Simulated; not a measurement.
An input:

Input:
```yaml
crystal:
  lattice:
    - [0.0, 3.1280343173, 3.1280343173]
    - [3.1280343173, 0.0, 3.1280343173]
    - [3.1280343173, 3.1280343173, 0.0]
  atoms:
    - { symbol: Li, position: [0.25, 0.25, 0.25] }
    - { symbol: Li, position: [0.75, 0.75, 0.75] }
    - { symbol: Li, position: [0.5, 0.5, 0.5] }
    - { symbol: Au, position: [0.0, 0.0, 0.0] }
kpoints:
  mp_grid: { grid: [11, 11, 11] }
  band_path:
    path:
      - [[0.0, 0.0, 0.0], [0.5, 0.0, 0.5], [0.625, 0.25, 0.625]]  # Γ-X-U
      - [[0.375, 0.375, 0.75], [0.0, 0.0, 0.0], [0.5, 0.5, 0.5], [0.5, 0.25, 0.75], [0.5, 0.0, 0.5]]  # K-Γ-L-W-X
    npoints: 18
hamiltonian:
  xc: r2scan
  pseudopotentials: { kind: paw }
scf:
  n_extra_bands: 8
  convergence: { dr2_threshold: 0.0000000001 }
  occupations: { method: gaussian, width: 0.1 }
checkpoint: { write: metal.run }
output:
  forces: true
  stress: true
  eigenvalues: true
  cutoff_correction: 700 eV
  dos:
    e_range: [-15.0, 12.0]
    de: 0.05
    nscf_kmesh: { grid: [17, 17, 17] }
    projected: { site_lists: { cell: [Au, Li] } }
```

Task: How many symmetry operations and irreducible k-points will the run report?

Result: 48 operations, 56 of 1331 k-points.

Task: With a cutoff of 500 eV, how many plane waves at Γ?

Result: 1471.

It took very roughly 28 core-seconds on shared server cores.

Space group Fm-3m. The workflow started from a Materials Project entry (that database holds measured and hypothetical structures alike); the Crystallography Open Database files this formula in space group No. 225, but the cells were not matched. Its standing as an ambient phase is unchecked. The cell was relaxed with r²SCAN under the symmetry of its start; whether a distortion lowers the energy is not shown. Scalar-relativistic: spin–orbit coupling is off unless named, which matters more the heavier the elements.

Potentials: the later of the program's two PAW sets.

The program is a plane-wave DFT code.
